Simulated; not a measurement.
## How far is this MgSe5 from the hull?

Level of theory: DFT PBE, scalar-relativistic, plane waves, PAW. Settings: cutoff 420 eV, Γ-centred meshes spaced at most about 0.3 Å⁻¹, and about 0.25 Å⁻¹ or finer for metals (2π included), Gaussian smearing. No spin polarisation.

Formation energies are uncorrected and refer to the elements' standard structures at the same level.

Temperature and zero-point effects are left out. Weakly bound directions are ill-defined at this level, which has no dispersion term (MgSe5 P-6m2). The reference form of Se is held partly by dispersion forces, which this level lacks.

The competitors are the elements and 2 reference phases of this chemical system (from databases or known types: MgSe, MgSe2), relaxed at the same level; other known phases may be missing.

The candidate was reached from: random cell.

Space group P-6m2 (No. 187). a = 3.881 Å, b = 3.881 Å, c = 10.725 Å, α = 90.00°, β = 90.00°, γ = 120.00°
| atom | site | symmetry | x | y | z |
| --- | --- | --- | --- | --- | --- |
| Mg | 1b | -6m2 | 0.0000 | 0.0000 | 0.5000 |
| Se | 1e | -6m2 | 0.6667 | 0.3333 | 0.0000 |
| Se | 2g | 3m. | 0.0000 | 0.0000 | 0.8380 |
| Se | 2h | 3m. | 0.3333 | 0.6667 | 0.3666 |

The lowest competing mixture at this composition:

| phase | space group | source | share of atoms | ΔE_f (eV/atom) |
| --- | --- | --- | --- | --- |
| Se | - | element | 0.6667 | 0.000 |
| MgSe | P6_3mc (No. 186) | Materials Project | 0.3333 | -1.261 |

**Question.** What are the hull's energy here, the candidate's formation energy and its margin?

**Answer.** The hull lies at -0.420 eV/atom, the weighted sum of the last column. The candidate has -0.050 eV/atom, which is 0.37 eV/atom above it. The candidate matches no cell in the subsets of the Crystallography Open Database and the Materials Project at hand. The margin is far too high for a likely synthesis.
